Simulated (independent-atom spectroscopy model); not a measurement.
## X-ray fluorescence of Ba₅Ge₂N₆

Material: Ba₅Ge₂N₆, density 5.559 g/cm³ (from a DFT-relaxed cell). Simulated primary fluorescence of a thick homogeneous sample (Sherman equation, xraylib cascade cross sections); no secondary enhancement or detector response. Only a fixed set of main lines is modelled (Kα, Kβ; from Sc Lℓ, Lη, Lα, Lβ1-4,6,15, Lγ1-3; from Gd Mα and Mβ, which are rough), and Siegbahn partners within 80 eV are merged at their weighted mean. Lines under 1 keV or 0.3 % are left out.

Conditions: 17.479 keV photons, incidence 60°, take-off 40° from the surface.

```csv
energy (keV),assignment,relative intensity,depth (μm)
3.954,Ba Lℓ,0.42,2.6
4.465,"Ba Lα1,2",14.4,3.5
4.827,Ba Lβ1,10.1,4.2
4.897,"Ba Lβ3,4",6.1,4.3
5.157,"Ba Lβ2,15",3.2,4.9
5.531,Ba Lγ1,0.97,2.5
5.804,"Ba Lγ2,3",0.68,2.1
9.876,"Ge Kα1,2",100.0,6.4
10.980,"Ge Kβ1,3",18.0,8.0
11.101,Ge Kβ2,0.40,8.2
```

The depth is the 1/e sampling depth of each line in this geometry.

Question: How do the shares of the listed intensity compare with the atomic fractions?

Answer: Ge: 76.7 % of the intensity, 15.4 % of the atoms; Ba: 23.3 % of the intensity, 38.5 % of the atoms. Excitation, fluorescence yield and absorption in the matrix differ from line to line. No peak is listed for N (not excited, outside the range or under the cut).
